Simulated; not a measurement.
In$_{2}$O$_{3}$:
```yaml
crystal:
  lattice:
    - [2.75636, 1.59138, 4.84469]
    - [-2.75636, 1.59138, 4.84469]
    - [0.00000, -3.18277, 4.84469]
  atoms:
    - { symbol: In, position: [0.14255, 0.14255, 0.14255] }
    - { symbol: In, position: [0.85745, 0.85745, 0.85745] }
    - { symbol: In, position: [0.35745, 0.35745, 0.35745] }
    - { symbol: In, position: [0.64255, 0.64255, 0.64255] }
    - { symbol: O, position: [0.54580, 0.25000, 0.95420] }
    - { symbol: O, position: [0.45420, 0.75000, 0.04580] }
    - { symbol: O, position: [0.95420, 0.54580, 0.25000] }
    - { symbol: O, position: [0.04580, 0.45420, 0.75000] }
    - { symbol: O, position: [0.25000, 0.95420, 0.54580] }
    - { symbol: O, position: [0.75000, 0.04580, 0.45420] }
```

This is the PBEsol-relaxed structure. x, y and z are the axes in which the lattice vectors are written.

Problem. All from DFT-PBEsol with PAW potentials, unless another level is named. Give the Debye temperature from the elastic constants.

Solution. 422 K.

Problem. Predict the elastic constants (relaxed ions, GPa).

Solution. C11 = 282, C12 = 151, C13 = 113, C14 = 7.3, C33 = 209, C44 = 60.6.

Space group R-3c (corundum). The first step of the workflow began from a Materials Project structure, measured or hypothetical; the Crystallography Open Database files this formula in space group No. 167, but the cells were not matched. It is not the phase usual at ambient conditions (space group No. 206). Symmetry was held in the PBEsol relaxation; its stability against distortions is not shown here.

Potentials: the earlier of the program's two PAW sets. The files were generated under PBE; for other functionals the program regenerates the frozen cores, and for LDA and PBEsol the local potential too.
